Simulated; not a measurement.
EuAgP:
```
CELL_PARAMETERS angstrom
      4.37553     0.00000     0.00000
     -2.18777     3.78932     0.00000
      0.00000     0.00000     8.00933
ATOMIC_POSITIONS crystal
  Ag 0.33333 0.66667 0.75000
  Ag 0.66667 0.33333 0.25000
  P  0.33333 0.66667 0.25000
  P  0.66667 0.33333 0.75000
  Eu 0.00000 0.00000 0.00000
  Eu 0.00000 0.00000 0.50000
```
Starting moments (μB, in the order of the atoms Ag Ag P P Eu Eu): 0.0 0.0 -0.1 -0.1 7.1 7.1.

Relaxed with r²SCAN. Special points in fractions of this cell's reciprocal vectors: Γ (0.000, 0.000, 0.000); M (0.500, 0.000, 0.000); K (0.333, 0.333, 0.000); A (0.000, 0.000, 0.500); L (0.500, 0.000, 0.500); H (0.333, 0.333, 0.500).

Problem. List the band energies nearest the Fermi level at these points for r²SCAN (plane waves, PAW).

Solution. In eV from the Fermi level; about four levels below and three above (degenerate sets whole), none deeper than 8.9 eV; points with the same levels are listed once.

```csv
k,below,above
Γ ↑,-0.34 -0.34 -0.31 -0.31 -0.05,0.16 0.43 0.43
M ↑,-0.29 -0.25 -0.20 -0.17,0.06 2.78 3.33
K ↑,-0.34 -0.33 -0.33 -0.30 -0.27,1.22 1.22 2.06 2.06
A ↑,-0.13 -0.13 -0.13 -0.13,0.84 0.84 2.05 2.05 2.05 2.05
L ↑,-0.27 -0.27 -0.26 -0.26,0.07 0.07 1.98 1.98
H ↑,-0.33 -0.33 -0.29 -0.29,0.47 0.47 3.06 3.06
Γ ↓,-1.18 -1.18 -0.35 -0.35,0.58 1.06 1.35
M ↓,-3.03 -2.27 -2.27 -2.06,0.31 0.64 2.85
K ↓,-4.47 -3.10 -2.08 -2.08,1.74 1.74 2.40 2.40
A ↓,-0.82 -0.82 -0.82 -0.82,0.99 0.99 2.63 2.63 2.63 2.63
L ↓,-2.67 -2.67 -1.92 -1.92,0.59 0.59 2.19 2.19
H ↓,-3.79 -3.79 -1.88 -1.88,0.98 0.98 3.19 3.19
```

Space group P6_3/mmc. The workflow started from an entry of the Crystallography Open Database (COD). Whether it is the stable phase at ambient conditions was not checked. The r²SCAN relaxation kept the symmetry of its start; its stability against distortions is not shown here. Spin order of the final state: ferromagnetic, not a proven ground state (magnetic orders were compared on coarse meshes only). The 4f shell is in the valence, and the state reached may lie above the lowest one. Other orbital occupations within this spin state were not tried. No Hubbard U is applied. Spin–orbit coupling is left out wherever it is not named.

Potentials: the later of the program's two PAW sets.
